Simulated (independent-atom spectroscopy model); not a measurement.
## ScRu₂: X-ray fluorescence

Material: ScRu₂, density 8.44 g/cm³ (from a DFT-relaxed cell). Calculated with the Sherman equation for a thick sample under monochromatic light: primary fluorescence only, ideal detector. Only a fixed set of main lines is modelled (Kα, Kβ; from Sc Lℓ, Lη, Lα, Lβ1-4,6,15, Lγ1-3; from Gd Mα and Mβ, which are rough), and Siegbahn partners within 80 eV are merged at their weighted mean. Lines under 1 keV or 0.3 % are left out.

Conditions: 59.54 keV photons, incidence 90°, take-off 30° from the surface.

```csv
energy (keV),assignment,relative intensity,depth (μm)
19.150,Ru Kα2,51.9,32
19.279,Ru Kα1,100.0,32
21.649,"Ru Kβ1,3",34.8,42
22.074,Ru Kβ2,5.9,44
```

The depth is the 1/e sampling depth of each line in this geometry.

No peak is listed for Sc: its lines are not excited, lie outside the range or fall under the cut.
